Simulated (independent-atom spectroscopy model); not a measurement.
## Simulated characterisation of CeCo₂Si₂

Density 6.803 g/cm³ (from a cell in the Crystallography Open Database); formula mass 314 g/mol; mass fractions Ce 44.6 %, Co 37.5 %, Si 17.9 %.

**Photoelectron survey.** Simulated survey. Each area is atoms × Dirac-Hartree-Slater cross section × dipole angular factor (unpolarised light) × TPP-2M mean free path, with flat transmission and tabulated elemental binding energies, so there are no chemical shifts. The TPP-2M gap parameter is set to 0, which shortens the paths if the solid is an insulator. At this photon energy non-dipole terms are ignored and TPP-2M is extrapolated. Listed are full shells bound by more than 14 eV, with kinetic energy above 150 eV and area above 1 % of the strongest (a doublet is listed only if both partners pass the cuts on binding and kinetic energy, and then whole if its stronger partner passes 1 %); Auger lines and the 2s levels of N, O and F are left out, and shallow levels are bands in real solids.

Conditions: photon energy 2984.3 eV, 90° between source and analyser.

```
binding energy (eV)  assignment  relative intensity
               17.0    Ce 5p3/2                 3.8
               19.8    Ce 5p1/2                 2.1
               37.8       Ce 5s                 2.3
               58.9    Co 3p3/2                11.2
               59.9    Co 3p1/2                 5.9
               99.2    Si 2p3/2                 2.6
               99.8    Si 2p1/2                 1.4
              101.0       Co 3s                13.0
              109.0       Ce 4d                31.7
              149.7       Si 2s                11.7
              206.5    Ce 4p3/2                23.9
              223.2    Ce 4p1/2                12.4
              291.0       Ce 4s                11.4
              778.1    Co 2p3/2                77.9
              793.2    Co 2p1/2                40.7
              883.8    Ce 3d5/2                88.4
              902.4    Ce 3d3/2                62.6
              925.1       Co 2s                66.7
             1187.0    Ce 3p3/2                79.0
             1274.0    Ce 3p1/2                38.5
             1436.0       Ce 3s                28.5
             1839.0       Si 1s               100.0
```

**X-ray optical constants.** Computed refractive index n = 1 − δ + iβ (Henke tables, independent atoms, no near-edge structure). The attenuation length counts photoabsorption alone, and no critical angle is given where β exceeds 0.3 δ.

```tsv
hν (eV)	δ	β	attenuation length (μm)	critical angle (°)
57.4	3.943e-02	3.813e-02	0.0451	–
63	4.432e-02	5.833e-02	0.0268	–
91.84	1.673e-02	2.274e-02	0.0473	–
1253.6	6.711e-04	3.045e-04	0.258	–
1560	4.630e-04	1.491e-04	0.424	–
1900	3.167e-04	9.459e-05	0.549	1.44
2293.2	2.293e-04	4.944e-05	0.870	1.23
6403.8	2.837e-05	3.263e-06	4.72	0.432
6930.3	2.467e-05	2.735e-06	5.21	0.402
8047.8	1.859e-05	2.479e-06	4.95	0.349
```

The total electron density is 1.83 per Å³.

**X-ray fluorescence.** Calculated with the Sherman equation for a thick sample under monochromatic light: primary fluorescence only, ideal detector. Only a fixed set of main lines is modelled (Kα, Kβ; from Sc Lℓ, Lη, Lα, Lβ1-4,6,15, Lγ1-3; from Gd Mα and Mβ, which are rough), and Siegbahn partners within 80 eV are merged at their weighted mean. Lines under 1 keV or 0.3 % are left out.

Conditions: 15 keV photons, incidence 60°, take-off 40° from the surface.

```tsv
energy (keV)	assignment	relative intensity	depth (μm)
4.289	Ce Lℓ	0.60	2.5
4.730	Ce Lη	0.31	3.1
4.838	Ce Lα1,2	20.2	3.3
5.263	Ce Lβ1	14.1	4.0
5.276	Ce Lβ4	2.7	4.0
5.363	Ce Lβ3	4.2	4.1
5.613	Ce Lβ2,15	4.5	4.6
6.054	Ce Lγ1	1.8	3.0
6.335	Ce Lγ2,3	1.1	2.7
6.925	Co Kα1,2	100.0	2.9
7.649	Co Kβ1,3	16.8	3.6
```

The depth is the 1/e sampling depth of each line in this geometry.

**Electron mean free paths.** Computed with TPP-2M (inelastic) and free-atom Dirac partial waves (elastic, transport); the effective attenuation length for overlayers is L = λ(1 − 0.738 ω) with albedo ω = λ/(λ + λ_tr). The TPP-2M gap parameter is set to 0, which shortens the paths if the solid is an insulator. Both formulas are extrapolated above 2 keV.

TPP-2M valence count per formula unit: 35; free-electron plasmon energy 25.1 eV.

```
energy (eV)  inelastic λ (nm)  elastic (nm)  transport (nm)  albedo  attenuation length (nm)
        100             0.479         0.233           0.697   0.407                    0.335
        186             0.596         0.310           0.963   0.382                    0.428
        530              1.12         0.532            2.38   0.319                    0.855
        700              1.36         0.620            3.25   0.295                     1.06
       1400              2.29         0.927            7.73   0.228                     1.90
       2000              3.02          1.15            12.5   0.195                     2.59
       5000              6.36          2.09            47.1   0.119                     5.80
       8000              9.42          2.90            97.4   0.088                     8.80
```
